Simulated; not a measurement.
A plane-wave DFT run (scalar-relativistic PAW potentials unless the input names others): input and command.

```yaml
crystal:
  lattice:
    - [2.236351, 2.241898, 4.454837]
    - [-2.305645, -2.295782, 4.516327]
    - [6.757071, -4.512434, 2.217701]
  atoms:
    - { symbol: "N", position: [0.9454117046, 0.7443858729, 0.6008449954] }
    - { symbol: "N", position: [0.8555537147, 0.2498383577, 0.8005885223] }
    - { symbol: "N", position: [0.3338807142, 0.7681433094, 0.8010420923] }
    - { symbol: "N", position: [0.7502779137, 0.741290617, 0.997400947] }
    - { symbol: "N", position: [0.159919581, 0.7457713824, 0.195866581] }
    - { symbol: "N", position: [0.0348385921, 0.25347524, 0.4056480874] }
    - { symbol: "N", position: [0.5541669238, 0.7375389882, 0.4088530649] }
    - { symbol: "N", position: [0.4576052528, 0.2445260538, 0.596785263] }
    - { symbol: "N", position: [0.2549726503, 0.2442355843, 0.0054744992] }
    - { symbol: "N", position: [0.6398523198, 0.2612407818, 0.192640937] }
    - { symbol: Zr, position: [0.1997485787, 0.9999198157, 0.5941307822] }
    - { symbol: Zr, position: [0.5986242616, 0.9966836819, 0.8010684529] }
    - { symbol: Zr, position: [0.9907003155, 0.0045882844, 0.0069720005] }
    - { symbol: Zr, position: [0.3013847439, 0.4965923587, 0.3992561027] }
    - { symbol: Zr, position: [0.898029397, 0.4985640698, 0.2012744296] }
    - { symbol: Nb, position: [0.1213357144, 0.4963886431, 0.8003006729] }
    - { symbol: Nb, position: [0.4087477711, 0.9942598545, 0.2103158026] }
    - { symbol: Nb, position: [0.7948093482, 0.9967353725, 0.3892288972] }
    - { symbol: Nb, position: [0.6763759977, 0.5017756574, 0.6222603965] }
    - { symbol: Nb, position: [0.494923626, 0.5061130101, 0.9808202418] }
basis:
  ecutwfc: 420
kpoints:
  mp_grid: { grid: [7, 7, 4] }
hamiltonian:
  xc: pbe
scf:
  occupations: { method: gaussian, width: 0.1 }
  max_iter: 75
output:
  forces: true
  eigenvalues: true
  stress: true
total_charge: -6
```

```bash
dft run input.yaml --threads 4 --pin off --max-ram 9216MiB --backend cpu --events-out ev --progress --plain --runs-dir out
```

Abridged log:
```
Basis set: ecut = 420 eV, 4471 PW (Γ), exchange–correlation on 80×80×120 points (8 copies of the dense FFT grid, shifted against one another)
Bands: 111, of which v1, the nominal top of the filled ones, is band 91 counted from 1 (90 counted from 0)
Symmetry: 1 space group operations
k-points: 99 of 196 (time reversal used)
SCF iter   1: F=—  HF=-47435.756258 eV  |F-HF|=—  |Δ(HF+E_count)|=         —  Δρ=4.91e-2  dr2=5.91e0  ethr=1.77e-3  ⟨swp⟩=4.6  Hψ=41317  notcnv=0
SCF iter   2: F=—  HF=-47434.251661 eV  |F-HF|=—  |Δ(HF+E_count)|=    1.50e0  Δρ=2.44e-2  dr2=1.65e0  ethr=1.77e-3  ⟨swp⟩=3.0  Hψ=22413  notcnv=0  defer=1248
SCF iter   3: F=—  HF=-47433.781500 eV  |F-HF|=—  |Δ(HF+E_count)|=   4.70e-1  Δρ=3.51e-3  dr2=3.79e-2  ethr=9.10e-4  ⟨swp⟩=2.8  Hψ=19646  notcnv=0  defer=1248
SCF iter   4: F=—  HF=-47433.779697 eV  |F-HF|=—  |Δ(HF+E_count)|=   1.80e-3  Δρ=1.03e-3  dr2=3.70e-3  ethr=2.09e-5  ⟨swp⟩=2.3  Hψ=14848  notcnv=0  defer=1248
SCF iter   5: F=—  HF=-47433.779340 eV  |F-HF|=—  |Δ(HF+E_count)|=   3.57e-4  Δρ=2.82e-4  dr2=5.22e-4  ethr=2.04e-6  ⟨swp⟩=2.5  Hψ=14119  notcnv=0  defer=1248
SCF iter   6: F=—  HF=-47433.779303 eV  |F-HF|=—  |Δ(HF+E_count)|=   3.66e-5  Δρ=6.62e-5  dr2=1.92e-5  ethr=2.88e-7  ⟨swp⟩=2.6  Hψ=15041  notcnv=0  defer=1248
SCF iter   7: F=—  HF=-47433.779629 eV  |F-HF|=—  |Δ(HF+E_count)|=   3.26e-4  Δρ=1.89e-5  dr2=1.67e-6  ethr=1.06e-8  ⟨swp⟩=2.6  Hψ=17367  notcnv=0  defer=1248
SCF iter   8: F=-47433.779629 eV  HF=-47433.779629 eV  |F-HF|=5.96e-8  |Δ(HF+E_count)|=   2.54e-7  Δρ=4.66e-6  dr2=9.71e-8  ethr=5.52e-11  ⟨swp⟩=10.3  Hψ=54092  notcnv=0
SCF 1 converged in 8 iterations: F = -47433.779629 eV  dr2 = 9.71e-8
SCF converged after 8 iterations
Free energy (F): -47433.779629 eV
Harris-Foulkes:  -47433.779629 eV  (|F-HF|=5.96e-8)
Internal energy: -47433.739331 eV  (E = F + TS)
E sigma→0 (E₀):  -47433.759480 eV
Entropy (-TS):   -0.040298 eV (-2.015 meV/atom)
Fermi energy:    19.373147 eV
--- Forces (eV/Å), atoms counted from 1 ---
  atom   1  N     -0.22093031     0.01968055    -0.11539296
  atom   2  N      0.49852889     0.40900433     0.55449777
  atom   3  N     -0.32817000    -0.27357061     0.05889820
  atom   4  N     -0.03088576    -0.15788456    -0.11468426
  atom   5  N      0.22601457     0.40236993     0.26912208
  atom   6  N     -0.20952969    -0.41852418    -0.19146352
  atom   7  N      0.48071180     0.27681629    -0.05683649
  atom   8  N      0.03655376     0.25202750    -0.13978477
  atom   9  N      0.35076744    -0.11122648    -0.29111034
  atom  10  N     -0.55670195    -0.23474078     0.20808373
  atom  11  Zr    -0.68767675     0.33622129     0.12555116
  atom  12  Zr    -0.28363343    -0.20883422     0.92976750
  atom  13  Zr     0.39232657    -0.63831511    -0.34042565
  atom  14  Zr     0.16529110    -0.17054498    -0.19747595
  atom  15  Zr    -0.11546160     0.05501316     0.45655353
  atom  16  Nb     0.12188508     0.19787615    -0.44835508
  atom  17  Nb     0.48720658    -0.23524746    -0.07428603
  atom  18  Nb    -0.48523049     0.38275728     0.08484456
  atom  19  Nb     0.47277840    -0.29412038    -0.32021214
  atom  20  Nb    -0.31385514     0.41121458    -0.39730870
--- Stress (GPa, compression-positive) ---
      -23.716903       0.486457       0.302218
        0.486457     -23.817788       0.278818
        0.302218       0.278818     -20.512003
  P = ⅓ Tr σ = -22.6822 GPa (-226.822 kbar)
```

Question: Find the fault.

Answer: The fault is a net charge on a solid that should be neutral, 6 electrons a cell too many, offset by a uniform background, so that energy and pressure hang on that convention (total_charge: not typed → -6, the first being the value of the sound run). Setting it back cures it. The run converged all the same, with a total energy on another zero, pressure -22.68 GPa (with the neutralising background of the charged cell), largest force 0.994 eV/Å, no gap on the mesh, so convergence alone doesn't show that an input is right. A reference run from the same start on usual settings converged with pressure 0.04 GPa, largest force 0.107 eV/Å, no gap on the mesh.

Time: 66 s on 4 threads of Intel(R) Xeon(R) Platinum 8259CL CPU @ 2.50GHz (Skylake/Cascade Lake) (shared host), peak memory 2.1 GiB.